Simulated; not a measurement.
Crystals of one structure type (zinc blende) and one family of elements, relaxed and computed with plane-wave PAW PBEsol.

| crystal | V (Å³/atom) | K_Hill (GPa) |
|---|---|---|
| BN | 5.86 | 385 |
| AlN | 10.49 | 200 |
| GaN | 11.38 | 188 |
| BAs | 13.55 | 140 |
| AlP | 20.46 | 86.9 |
| InP | 25.39 | ? |
| AlSb | 29.18 | 53.9 |

Task: Fit a straight line to ln K against ln V and predict the withheld value.

Result: Least squares on the 6 shown rows: ln K = -1.23 × ln V + (8.168), with a scatter of 3 %. For InP this gives 66.0. The run itself gave 66.9, within the scatter.

All cells were relaxed under the symmetry of their starts (and spin orders); stability against distortions was not tested throughout. Scalar-relativistic: spin–orbit coupling is off unless named, which matters more the heavier the elements.

Potentials: the later of the program's two PAW sets.
